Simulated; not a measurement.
ZnGa₂S₄:
Space group I-4 (No. 82); a = b = 5.2586 Å, c = 10.3337 Å, α = β = γ = 90.00°

```tsv
atom	site	symmetry	x	y	z
Zn	2d	-4..	0.5000	0.0000	0.2500
Ga	2a	-4..	0.0000	0.0000	0.0000
Ga	2c	-4..	0.0000	0.5000	0.2500
S	8g	1	0.2565	0.2631	0.1181
```
(The calculation used a cell of 7 atoms; values per cell refer to that cell.)

Relaxed with PBEsol.

Q: Which orbitals make up the states near the band edges in PBEsol in a plane-wave PAW code?

A: Top 1 eV of the valence band: S 3p 90 %. Bottom 1 eV of the conduction band: Ga 4s 29 %, S 3p 29 %, Ga 4p 14 %, S 3s 11 %, Zn 4s 6 %, outside the projected shells 11 %. Projections are on Löwdin-orthogonalised atomic valence shells; empty p or d shells of many metals are not among them.

Q: Tabulate the density of states.

A: States/eV per cell of 7 atoms, in 0.25 eV bins, energy from the valence-band maximum.

| E (eV) | total | S 3p | Zn 3d | Ga 4p |
|---|---|---|---|---|
| -7.85 | 0.00 | 0.00 | 0.00 | 0.00 |
| -7.60 | 0.00 | 0.00 | 0.00 | 0.00 |
| -7.35 | 0.00 | 0.00 | 0.00 | 0.00 |
| -7.10 | 0.00 | 0.00 | 0.00 | 0.00 |
| -6.85 | 0.14 | 0.06 | 0.02 | 0.00 |
| -6.60 | 2.32 | 0.85 | 0.67 | 0.03 |
| -6.35 | 11.83 | 3.09 | 6.22 | 0.24 |
| -6.10 | 10.52 | 0.86 | 9.21 | 0.18 |
| -5.85 | 19.67 | 1.22 | 17.57 | 0.21 |
| -5.60 | 4.05 | 1.04 | 1.96 | 0.15 |
| -5.35 | 2.75 | 1.12 | 0.65 | 0.16 |
| -5.10 | 3.07 | 1.27 | 0.67 | 0.17 |
| -4.85 | 2.24 | 1.03 | 0.34 | 0.16 |
| -4.60 | 1.48 | 0.78 | 0.14 | 0.13 |
| -4.35 | 1.36 | 0.79 | 0.08 | 0.14 |
| -4.10 | 2.28 | 1.38 | 0.10 | 0.26 |
| -3.85 | 1.91 | 1.26 | 0.06 | 0.30 |
| -3.60 | 4.43 | 3.02 | 0.15 | 0.84 |
| -3.35 | 3.41 | 2.36 | 0.11 | 0.67 |
| -3.10 | 5.13 | 3.65 | 0.15 | 0.91 |
| -2.85 | 4.43 | 3.22 | 0.11 | 0.76 |
| -2.60 | 5.78 | 4.38 | 0.14 | 0.83 |
| -2.35 | 4.65 | 3.63 | 0.10 | 0.61 |
| -2.10 | 3.79 | 3.04 | 0.10 | 0.42 |
| -1.85 | 7.28 | 6.09 | 0.19 | 0.60 |
| -1.60 | 5.83 | 4.94 | 0.16 | 0.43 |
| -1.35 | 5.63 | 4.83 | 0.18 | 0.30 |
| -1.10 | 4.82 | 4.18 | 0.12 | 0.20 |
| -0.85 | 4.46 | 3.92 | 0.08 | 0.20 |
| -0.60 | 4.67 | 4.22 | 0.08 | 0.15 |
| -0.35 | 6.48 | 5.95 | 0.13 | 0.13 |
| -0.10 | 1.55 | 1.43 | 0.03 | 0.02 |
| 0.15 | 0.00 | 0.00 | 0.00 | 0.00 |
| 0.40 | 0.00 | 0.00 | 0.00 | 0.00 |
| 0.65 | 0.00 | 0.00 | 0.00 | 0.00 |
| 0.90 | 0.00 | 0.00 | 0.00 | 0.00 |
| 1.15 | 0.00 | 0.00 | 0.00 | 0.00 |
| 1.40 | 0.00 | 0.00 | 0.00 | 0.00 |
| 1.65 | 0.00 | 0.00 | 0.00 | 0.00 |
| 1.90 | 0.00 | 0.00 | 0.00 | 0.00 |
| 2.15 | 0.00 | 0.00 | 0.00 | 0.00 |
| 2.40 | 0.01 | 0.00 | 0.00 | 0.00 |
| 2.65 | 0.09 | 0.02 | 0.00 | 0.00 |
| 2.90 | 0.34 | 0.09 | 0.00 | 0.03 |
| 3.15 | 2.09 | 0.59 | 0.00 | 0.32 |
| 3.40 | 5.10 | 1.62 | 0.01 | 0.77 |
| 3.65 | 6.01 | 1.95 | 0.01 | 1.01 |
| 3.90 | 3.54 | 1.00 | 0.01 | 0.86 |
| 4.15 | 3.54 | 0.82 | 0.01 | 1.05 |
| 4.40 | 3.86 | 0.74 | 0.00 | 1.23 |
| 4.65 | 3.72 | 0.72 | 0.00 | 1.27 |
| 4.90 | 2.78 | 0.60 | 0.00 | 0.92 |
| 5.15 | 3.92 | 0.85 | 0.00 | 1.40 |
| 5.40 | 4.01 | 0.88 | 0.00 | 1.57 |
| 5.65 | 4.13 | 0.93 | 0.00 | 1.45 |
| 5.90 | 5.32 | 1.09 | 0.00 | 1.86 |
| 6.15 | 3.16 | 0.52 | 0.00 | 1.13 |
| 6.40 | 4.44 | 0.68 | 0.00 | 1.65 |
| 6.65 | 5.62 | 0.82 | 0.00 | 1.98 |
| 6.90 | 5.51 | 0.71 | 0.00 | 1.69 |
| 7.15 | 4.87 | 0.65 | 0.00 | 1.46 |

The workflow started from a Materials Project entry (that database holds measured and hypothetical structures alike); the Crystallography Open Database copy checked does not list it. Its standing as an ambient phase is unchecked. The cell was relaxed with PBEsol under the symmetry of its start; its stability against distortions is not shown here. Spin–orbit coupling is left out wherever it is not named.

Potentials: the later of the program's two PAW sets.
